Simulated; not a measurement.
W2CF2:
```xyz
5
Lattice="2.9792 0.0000 0.0000 -1.4896 2.5801 0.0000 0.0000 0.0000 37.0000" Properties=species:S:1:pos:R:3 pbc="T T F"
F      0.0000     0.0000    15.7433
W      1.4896     0.8600    17.2913
C      0.0000     0.0000    18.5000
W      0.0000     1.7201    19.7087
F      0.0000     0.0000    21.2567
```
Free-standing layer in the xy plane with vacuum along z and no interaction between images.

In-plane strain on the PBE-relaxed layer, atoms relaxed; DFT-PBE with PAW potentials. Strained cells keep their symmetry and size, so buckling under compression is not allowed; words on stability below refer to the unstrained layer.

```json
[
 {"strain x / y (%)": "-4 / -4", "ΔE (meV/atom)": "49.8", "tension xx (N/m)": "-14.35", "tension yy (N/m)": "-14.35", "thickness (Å)": "5.70", "work function (eV)": "5.15"},
 {"strain x / y (%)": "-2 / -2", "ΔE (meV/atom)": "12.2", "tension xx (N/m)": "-6.18", "tension yy (N/m)": "-6.18", "thickness (Å)": "5.60", "work function (eV)": "5.26"},
 {"strain x / y (%)": "-1 / 0", "ΔE (meV/atom)": "1.2", "tension xx (N/m)": "-2.63", "tension yy (N/m)": "-0.61", "thickness (Å)": "5.53", "work function (eV)": "5.45"},
 {"strain x / y (%)": "0 / 0", "ΔE (meV/atom)": "0.0", "tension xx (N/m)": "0.00", "tension yy (N/m)": "0.00", "thickness (Å)": "5.51", "work function (eV)": "5.51"},
 {"strain x / y (%)": "1 / 0", "ΔE (meV/atom)": "(withheld)", "tension xx (N/m)": "(withheld)", "tension yy (N/m)": "(withheld)", "thickness (Å)": "(withheld)", "work function (eV)": "(withheld)"},
 {"strain x / y (%)": "2 / 2", "ΔE (meV/atom)": "11.3", "tension xx (N/m)": "5.80", "tension yy (N/m)": "5.80", "thickness (Å)": "5.44", "work function (eV)": "5.65"},
 {"strain x / y (%)": "4 / 4", "ΔE (meV/atom)": "(withheld)", "tension xx (N/m)": "(withheld)", "tension yy (N/m)": "(withheld)", "thickness (Å)": "(withheld)", "work function (eV)": "(withheld)"}
]
```

What belongs in the gaps?


- 1 / 0, ΔE (meV/atom): 1.1
- 1 / 0, tension xx (N/m): 2.42
- 1 / 0, tension yy (N/m): 0.46
- 1 / 0, thickness (Å): 5.49
- 1 / 0, work function (eV): 5.55
- 4 / 4, ΔE (meV/atom): 44.1
- 4 / 4, tension xx (N/m): 10.55
- 4 / 4, tension yy (N/m): 10.55
- 4 / 4, thickness (Å): 5.37
- 4 / 4, work function (eV): 5.81

Space group P-3m1 (M2XT2 MXene (hcp sites)-type). The layer was typed in or built on a layer type; whether it exists free-standing was not checked. The cell was relaxed with PBE under the symmetry of its start. At this level the flat layer is dynamically unstable (imaginary phonons). No spin polarisation was allowed. No Hubbard U is applied. Spin–orbit coupling is left out wherever it is not named.

Potentials: the later of the program's two PAW sets.
